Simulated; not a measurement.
Given:

Li₃P:
```yaml
crystal:
  lattice:
    - [4.22836, 0.00000, 0.00000]
    - [-2.11418, 3.66187, 0.00000]
    - [0.00000, 0.00000, 7.55709]
  atoms:
    - { symbol: Li, position: [0.00000, 0.00000, 0.25000] }
    - { symbol: Li, position: [0.00000, 0.00000, 0.75000] }
    - { symbol: Li, position: [0.33333, 0.66667, 0.58428] }
    - { symbol: Li, position: [0.66667, 0.33333, 0.41572] }
    - { symbol: Li, position: [0.66667, 0.33333, 0.08428] }
    - { symbol: Li, position: [0.33333, 0.66667, 0.91572] }
    - { symbol: P, position: [0.33333, 0.66667, 0.25000] }
    - { symbol: P, position: [0.66667, 0.33333, 0.75000] }
```

This is the r²SCAN-relaxed structure. Tensor components refer to the Cartesian frame of this cell.

Problem. All from plane-wave PAW r²SCAN, unless another level is named. Predict the hole effective mass, band 2 of 2 at the edge.

Solution. 0.28 along x, 2.5 along z (mₑ).

Problem. And the electron effective mass?

Solution. 0.24, 0.36, 0.36 mₑ (principal values).

Problem. Predict the formation energy from the elements (no fitted shifts).

Solution. -0.80 eV/atom.

Problem. And the HSE06 gap on the r²SCAN cell?

Solution. 1.30 eV.

Space group P6_3/mmc. The workflow started from a Materials Project entry (that database holds measured and hypothetical structures alike); the Crystallography Open Database files this formula in space group No. 194, but the cells were not matched. Its standing as an ambient phase is unchecked. The r²SCAN relaxation kept the symmetry of its start; its stability against distortions is not shown here. The references are the lowest solids computed at this level, not always the standard phases.

Potentials: the later of the program's two PAW sets.
